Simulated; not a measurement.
The relaxed structure here is a generated cell of WS2: the first start was made by placing the elements on the sites of a structure type, and the end was not matched to a known phase here, so it may be hypothetical. Known forms of WS2 include space group No. 194.

The end point of a relaxation of WS₂. Space group I4/mcm (No. 140). Level of theory: r2SCAN (plane waves to 500 eV, PAW, scalar-relativistic).

```xyz
6
Lattice="-2.8834 2.8834 2.8205 2.8834 -2.8834 2.8205 2.8834 2.8834 -2.8205" Properties=species:S:1:pos:R:3 pbc="T T T"
S      3.8809     0.9975     0.0000
S      0.9975     1.8858     0.0000
S      1.8858     0.9975     2.8205
S     -0.9975     1.8858     2.8205
W      0.0000     0.0000     4.2308
W      0.0000     0.0000     1.4103
```

Volume per atom: 15.63 Å³
Band gap: no gap (metallic)
Density of states at the Fermi level: about 0.76 states/eV/atom (0.05 eV Fermi–Dirac broadening, 12×12×12 k-mesh)
Shortest distances: S–W 2.56 Å; W–W 2.82 Å; S–S 2.82 Å
k-mesh: 12×12×12

Band energies at high-symmetry points (eV from the Fermi level; labels of this space group; no spin-orbit coupling), from −5 eV up to 1.0 eV:

```csv
point,energies
Γ,-4.22 -2.72 -1.26 -0.93 -0.62 -0.45 -0.45 0.48 0.48
X,-4.70 -3.99 -3.22 -3.15 -2.95 -2.71 -1.23 -0.81 0.50 0.83
M,-3.92 -2.77 -2.77 -2.67 -2.15 -0.81 -0.61 -0.61 0.17
Z,-3.92 -2.77 -2.77 -2.67 -2.16 -0.82 -0.62 -0.62 0.17
Z0,-3.92 -2.77 -2.77 -2.67 -2.16 -0.82 -0.62 -0.62 0.17
P,-4.17 -4.17 -2.40 -2.40 -0.65 -0.65 0.47 0.47
N,-4.96 -4.96 -2.70 -2.70 -2.09 -2.09 -0.39 -0.39 0.82 0.82
```

The calculation was not spin-polarised, so magnetic order was not tested.

The run could not lower the symmetry of its start; a shaken copy of this end point relaxes with r2SCAN to C2/c (No. 15), 0.36 eV/atom lower.
